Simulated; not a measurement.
hypothetical CeO2 (CdI2 type)

```xyz
3
Lattice="3.5939 0.0000 0.0000 -1.7970 3.1124 0.0000 0.0000 0.0000 4.4104" Properties=species:S:1:pos:R:3 pbc="T T T"
Ce     0.0000     0.0000     0.0000
O      0.0000     2.0750     0.9027
O      1.7970     1.0375     3.5078
```

Grid over V/V₀ and (c/a)/(c/a)₀, subscript 0 meaning the relaxed cell; the conventional c axis lies along z; no internal relaxation.

The numbers are results of r2SCAN+rVV10 (plane waves to 500 eV, PAW, scalar-relativistic), not measurements. k mesh 11×11×8 (Γ-centred), Fermi-Dirac smearing 0.05 eV. Energies are smeared free energies. Compression counts positive. As the atoms are clamped, bonds stretch with the cell, which overstates energies and stresses. CeO2 is run without spin polarisation. CeO2 was placed on the CdI2 prototype; in this space group it isn't among the measured cells at hand, so it is a hypothetical phase, unless it forms under other conditions; the measured ambient cells at hand have space group No. 225. CeO2 was relaxed with its symmetry unable to fall. The f-shell state is unchecked: a lower one may exist. The zero of ΔE is the relaxed starting cell.

ΔE (eV/atom), with V/V₀ across and (c/a)/(c/a)₀ down:

| (c/a)/(c/a)₀ \ V/V₀ | 0.920 | 0.947 | 0.973 | 1.000 | 1.027 | 1.053 | 1.080 |
|---|---|---|---|---|---|---|---|
| 0.920 | 0.0268 | 0.0171 | 0.0198 | 0.0333 | 0.0559 | 0.0865 | 0.1238 |
| 0.947 | 0.0290 | 0.0116 | 0.0074 | 0.0145 | 0.0313 | 0.0566 | 0.0892 |
| 0.973 | 0.0391 | 0.0141 | 0.0028 | 0.0035 | 0.0146 | 0.0345 | 0.0623 |
| 1.000 | 0.0567 | 0.0240 | 0.0057 | 0.0000 | 0.0052 | 0.0198 | 0.0427 |
| 1.027 | 0.0812 | 0.0408 | 0.0155 | 0.0034 | 0.0027 | 0.0120 | 0.0299 |
| 1.053 | 0.1121 | 0.0640 | 0.0318 | 0.0133 | 0.0068 | 0.0107 | 0.0237 |
| 1.080 | 0.1490 | 0.0933 | 0.0541 | 0.0293 | 0.0170 | 0.0156 | 0.0237 |

σzz (GPa), with V/V₀ across and (c/a)/(c/a)₀ down:

```tsv
(c/a)/(c/a)₀ \ V/V₀	0.920	0.947	0.973	1.000	1.027	1.053	1.080
0.920	6.8	4.6	2.7	1.0	-0.4	-1.6	-2.7
0.947	6.6	4.3	2.4	0.7	-0.8	-2.1	-3.3
0.973	6.5	4.2	2.1	0.3	-1.2	-2.6	-3.8
1.000	6.5	4.0	1.9	0.0	-1.6	-3.0	-4.3
1.027	6.5	3.9	1.7	-0.3	-2.0	-3.4	-4.7
1.053	6.5	3.8	1.5	-0.5	-2.3	-3.8	-5.2
1.080	6.6	3.8	1.4	-0.8	-2.6	-4.2	-5.6
```

What the scan shows:

* **Modulus against c/a change at fixed volume, (3/4V)·∂²E/∂(ln c/a)² (fit, atoms clamped)**: 71 GPa, an upper bound as the atoms could relax
* **Lowest place on the grid**: V/V₀ = 1.000, (c/a)/(c/a)₀ = 1.000 (0.0 meV/atom)
* **Highest place on the grid**: V/V₀ = 0.920, (c/a)/(c/a)₀ = 1.080 (149.0 meV/atom)

(Under strain, the slope of the energy per volume gives the stress and its curvature an elastic modulus.)
